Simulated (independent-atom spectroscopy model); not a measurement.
X-ray reflectivity of AlAs / Cr / LiF / Ir / SiO₂

Simulated: specular X-ray reflectivity by Parratt recursion with Névot-Croce roughness and Henke factors; no beam divergence or background; θ is the grazing angle of incidence, not 2θ. Photon energy 8047.8 eV; layers from the top.

```
layer  density (g/cm³)  thickness (nm)  roughness of its top (nm)
 AlAs             3.75            3.24                       0.69
   Cr             6.14            4.91                       0.84
  LiF             2.52            54.2                       0.89
   Ir            21.91            10.5                       0.78
 SiO₂              2.2       substrate                       0.18
```

(θ (°), log₁₀ R): (0.060, -0.01), (0.070, -0.01), (0.080, -0.01), (0.090, -0.01), (0.100, -0.02), (0.110, -0.02), (0.120, -0.02), (0.130, -0.02), (0.140, -0.03), (0.150, -0.03), (0.160, -0.03), (0.170, -0.03), (0.180, -0.04), (0.190, -0.04), (0.200, -0.05), (0.210, -0.06), (0.220, -0.07), (0.230, -0.13), (0.240, -0.07), (0.250, -0.10), (0.260, -0.32), (0.270, -0.07), (0.280, -0.08), (0.290, -0.13), (0.300, -0.30), (0.310, -0.48), (0.320, -0.07), (0.330, -0.10), (0.340, -0.16), (0.350, -0.33), (0.360, -0.69), (0.370, -0.13), (0.380, -0.09), (0.390, -0.14), (0.400, -0.23), (0.410, -0.43), (0.420, -0.44), (0.430, -0.17), (0.440, -0.12), (0.450, -0.16), (0.460, -0.25), (0.470, -0.39), (0.480, -0.41), (0.490, -0.25), (0.500, -0.18), (0.510, -0.20), (0.520, -0.27), (0.530, -0.37), (0.540, -0.43), (0.550, -0.37), (0.560, -0.31), (0.570, -0.30), (0.580, -0.36), (0.590, -0.45), (0.600, -0.54), (0.610, -0.58), (0.620, -0.58), (0.630, -0.61), (0.640, -0.69), (0.650, -0.81)

The reflectivity stays below one half from 0.53° on. Away from its ends the grid shows 7 minima deeper than 0.02 in log₁₀ R, and log₁₀ R is -0.8 at 0.65°.
